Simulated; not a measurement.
# Trial structures of Rb2S3

Rb2S3 was placed in 6 structures, taken from a database of computed structures, borrowed from other compounds or built from prototypes, and relaxed with PBEsol and then r2SCAN+rVV10, symmetry kept. Energies are static, from a final single point; gaps are the least over its mesh and special points. Computed values for non-magnetic cells; some structures come from databases, others from prototypes and may be hypothetical.

| start | ends in | volume (Å³/atom) | energy, r2SCAN+rVV10 (meV/atom) | gap, r2SCAN+rVV10 (eV) | shaken (PBEsol) |
| --- | --- | --- | --- | --- | --- |
| Au2O3 type (No. 43) | Fdd2 | 31.99 | 46 | 1.86 | not tested |
| La2O3 type (No. 164) | P-3m1 | 31.20 | 576 | metal | falls 406 meV |
| Al2O3 type (No. 167) | R-3c | 35.18 | 671 | metal | not tested |
| V2O3 type (No. 15) | C2/c | 32.11 | 47 | 1.67 | not tested |
| Ga2O3 type (No. 12) | C2/m | 36.27 | 163 | metal | not tested |
| database cell Cmc2_1 (10 atoms) | Cmc2_1 | 29.46 | 0 | 1.58 | not tested |

Energies count from the lowest cell; the last column tells what a randomly displaced small cell does when relaxed without symmetry, which tests only the distortions that fit it.

Of the symmetric cells the lowest is the one started from database cell Cmc2_1 (10 atoms), which ends in Cmc2_1 (No. 36), 46 meV an atom below the next (Au2O3 type (No. 43)). Other structures, not tried here, could lie lower.

The falls are PBEsol's, in meV an atom on the shaken cell's own mesh; a cell that falls isn't a minimum, and its place in the table may change once it distorts.

The cells in order of energy (the first three):
- database cell Cmc2_1 (10 atoms): Cmc2_1, 29.46 Å³ an atom. Rb is surrounded by 7 S at 3.31–3.44 Å; Rb is surrounded by 8 S at 3.23–3.66 Å; S is surrounded by 1 S at 2.09 Å and 6 Rb at 3.30–3.44 Å; S is surrounded by 2 S at 2.09 Å and 3 Rb at 3.23–3.66 Å.
- Au2O3 type (No. 43): Fdd2, 31.99 Å³ an atom. Rb has 8 S at 3.27–4.05 Å; S has 2 S at 2.09 Å and 6 Rb at 3.47–4.05 Å; S has 1 S at 2.09 Å and 5 Rb at 3.27–3.38 Å.
- V2O3 type (No. 15): C2/c, 32.11 Å³ an atom. Rb has 8 S at 3.25–3.94 Å; S has 2 S at 2.09 Å and 6 Rb at 3.48–3.94 Å; S has 1 S at 2.09 Å and 5 Rb at 3.25–3.37 Å.

The lowest symmetric cell:
```
Rb S
1.0
     3.72269   -5.19446    0.00000
     3.72269    5.19446    0.00000
     0.00000    0.00000    7.61625
Rb S
4 6
Direct
  0.57326 0.42674 0.18730
  0.42674 0.57326 0.68730
  0.10444 0.89556 0.46138
  0.89556 0.10444 0.96138
  0.06325 0.38666 0.34675
  0.93675 0.61334 0.84675
  0.61334 0.93675 0.34675
  0.38666 0.06325 0.84675
  0.20512 0.79488 0.00041
  0.79488 0.20512 0.50041
```

Wall time of the runs with 5 to 10 atoms in the input: r2SCAN+rVV10 single point (6 runs), 31 to 75 s each; PBEsol relaxation (7 runs), 20 s to 22 min each; r2SCAN+rVV10 relaxation (6 runs), 75 s to 6.2 min each. They ran on 2 to 4 threads of various Arm Neoverse and Intel Xeon processors. Launch command of the longest: `dft run input.yaml --threads 2 --pin off --max-ram 2211MiB --backend cpu --events-out ev --progress --plain --runs-dir out`. The times give a sense of scale, and aren't a controlled comparison. The hosts were shared, and the program was a development build.
